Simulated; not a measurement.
Relaxed bulk In$_{2}$Au, space group Fm-3m (No. 225):

```yaml
crystal:
  lattice:
    - [0.00000, 3.34735, 3.34735]
    - [3.34735, 0.00000, 3.34735]
    - [3.34735, 3.34735, 0.00000]
  atoms:
    - { symbol: In, position: [0.25000, 0.25000, 0.25000] }
    - { symbol: In, position: [0.75000, 0.75000, 0.75000] }
    - { symbol: Au, position: [0.00000, 0.00000, 0.00000] }
```

Miller indices refer to the conventional cell of Fm-3m (No. 225), a = 6.695 Å, b = 6.695 Å, c = 6.695 Å, α = 90.00°, β = 90.00°, γ = 90.00°.

The (100) slab of 9 planes, 13.4 Å thick with 15 Å of vacuum as cut; outer planes In (top) and In (bottom).

Theory: DFT PBE, scalar-relativistic, plane waves, PAW. Settings: cutoff 420 eV, Γ-centred mesh 7×7×1 on the computed 14-atom cell, Gaussian smearing of 0.10 eV; no spin polarisation. A dipole correction removes the field between periodic images along c.

The slab isn't stoichiometric (In5Au2), so its surface energy depends on the chemical potentials; it is given with the excess atoms taken from the elements' standard states.

With the atoms at the bulk's places:

```
Surface energy in the limit rich in the excess atoms' elements : 0.50 J/m²
Work function                                                  : 4.01 eV
```

Q: What changes when all atoms relax?

A: The energy falls by 0.012 J/m² a face, and the largest move is 0.07 Å.

```json
{"Surface energy in the limit rich in the excess atoms' elements": "0.49 J/m²", "Work function": "3.99 eV"}
```

```csv
plane (bottom to top),atoms,"spacing to next, bulk (Å)",relaxed (Å),change (%)
1,In2,1.674,1.785,+6.7
2,Au,1.674,1.620,-3.2
3,In2,1.674,1.699,+1.5
4,Au,1.674,1.660,-0.8
5,In2,1.674,1.660,-0.8
6,Au,1.674,1.699,+1.5
7,In2,1.674,1.620,-3.2
8,Au,1.674,1.785,+6.7
9,In2,,,
```

Slabs this thin can still miss converged surface energies by a few hundredths of a J/m² and work functions by about a tenth of an eV. Other terminations of this plane can be more stable.

Spin-orbit coupling is left out, which matters for the bands of heavy elements.

The top two spacings change in opposite senses (+6.7 and -3.2 %).

Wall-clock times, where recorded: PBE cell relaxation (3 atoms), 5.5 s; PBE single point (2 runs, 3 to 14 atoms), 6.4 to 37 s each; PBE relaxation (14 atoms), 2.2 min. They ran on 4 threads of Arm Neoverse V1. Launch command: `dft run input.yaml --threads 4 --pin off --max-ram 10240MiB --backend cpu --events-out ev --progress --plain --runs-dir out`. Each time covers all that its run computed. The hosts were shared, so the times are rough. The program was a development build.
